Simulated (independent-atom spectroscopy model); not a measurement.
Simulated: angle-resolved photoelectron peak ratio of a uniform film on a substrate, with effective attenuation lengths from TPP-2M inelastic mean free paths (nominal band gaps) corrected for elastic scattering by the single-scattering albedo, Dirac-Hartree-Slater cross sections, magic-angle geometry in the dipole approximation. Angles are from the surface normal. Film MoSe₂ (6.89 g/cm³) on SiO₂ (2.2 g/cm³), photon energy 5414.7 eV, peaks Mo 2p3/2 (film) and Si 1s (substrate).

Attenuation lengths: 3.82 nm for the film peak in the film, 4.60 nm for the substrate peak in the film and 8.08 nm in the substrate.

Task: The model is R = R∞·[1 − exp(−d/(L_f cos θ))]/exp(−d/(L_s cos θ)), with L_f and L_s the lengths of the film and substrate peaks in the film, and R∞ = 1.142 the ratio of the two bulk signals. How thick is the film?

```tsv
emission angle (°)	film/substrate ratio
0	1.35
10	1.38
20	1.47
30	1.65
40	1.97
45	2.22
50	2.58
55	3.10
```

Result: d = 3.3 nm. At normal emission 1 − exp(−d/L_f) = 0.579 and exp(−d/L_s) = 0.488, which gives R ≈ 1.35.
